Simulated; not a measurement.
**BiTe: Coordination and ²⁰⁹Bi quadrupole coupling**

Cell: a structure deposited in the COD, ions relaxed with PBE at fixed cell.

```cif
data_BiTe
_symmetry_space_group_name_H-M 'P-3m1'
_symmetry_Int_Tables_number 164
_cell_length_a 4.4220
_cell_length_b 4.4220
_cell_length_c 24.0500
_cell_angle_alpha 90.000
_cell_angle_beta 90.000
_cell_angle_gamma 120.000
loop_
_atom_site_label
_atom_site_type_symbol
_atom_site_symmetry_multiplicity
_atom_site_Wyckoff_symbol
_atom_site_fract_x
_atom_site_fract_y
_atom_site_fract_z
Bi1 Bi 2 c 0.0000 0.0000 0.1248
Bi3 Bi 2 d 0.3333 0.6667 0.2916
Bi5 Bi 2 d 0.6667 0.3333 0.4650
Te7 Te 2 d 0.3333 0.6667 0.0536
Te9 Te 2 d 0.6667 0.3333 0.2087
Te11 Te 2 c 0.0000 0.0000 0.3636
```

One atom of each set is listed.

The numbers come from a DFT calculation (PBEsol, plane waves and PAW, scalar-relativistic, 420 eV cutoff, Γ-centred 11×11×2 k-points, Fermi–Dirac smearing 0.05 eV).

Q(²⁰⁹Bi) = -516.0 mb.

Q: Rank these Bi sites by |C_Q|, smallest first.
A. Bi1: 6 Te at 3.07–3.25 Å
B. Bi5: 3 Bi at 3.06 Å, 3 Te at 3.53 Å
C. Bi3: 6 Te at 3.08–3.24 Å

A: A (9.73 MHz, η = 0.00), C (32.1 MHz, η = 0.00), B (82.7 MHz, η = 0.00).

An axis of threefold or higher order runs through Bi1, Bi3 and Bi5, so V_zz lies along it and η is zero.

Spin–orbit coupling is left out, which by the program's warning shifts gradients at and beside heavy atoms such as Bi by some per cent, and by up to a factor of two. Newer work puts Q(²⁰⁹Bi) near −420 mb, which would lower these couplings by about a fifth. With a gap of 0.15 eV under a smearing of 0.05 eV the band edges are partly filled, so small gradients can hang on the smearing and the k-mesh.

The run behind this (12 atoms in its input) took 34 s of wall time on 4 threads of Intel Xeon Platinum 8259CL (Skylake/Cascade Lake), with a peak memory of 1.9 GiB. The command was `dft run input.yaml --threads 4 --pin off --max-ram 8192MiB --backend cpu --events-out ev --progress --plain --runs-dir out`. The host was shared, and the program was a development build.
